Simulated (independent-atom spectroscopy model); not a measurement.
# Angle-resolved photoemission from 0.49 nm HfN on Si

Model calculation of the angle-resolved photoelectron peak ratio of a uniform film on a substrate, with effective attenuation lengths from TPP-2M inelastic mean free paths (nominal band gaps) corrected for elastic scattering by the single-scattering albedo, Dirac-Hartree-Slater cross sections, magic-angle geometry in the dipole approximation. Angles are from the surface normal. Film HfN (13.6 g/cm³) on Si (2.33 g/cm³), photon energy 1253.6 eV, peaks Hf 4d5/2 (film) and Si 2s (substrate).

Attenuation lengths: 1.24 nm for the film peak in the film, 1.30 nm for the substrate peak in the film and 2.33 nm in the substrate.

The ratio is R = R∞·[1 − exp(−d/(L_f cos θ))]/exp(−d/(L_s cos θ)), with L_f and L_s the first two lengths and R∞ = 3.921 the ratio of the bulk signals, which holds the third.

```csv
emission angle (°),film/substrate ratio
0,1.87
10,1.90
20,2.01
30,2.22
40,2.59
45,2.86
50,3.24
55,3.77
```
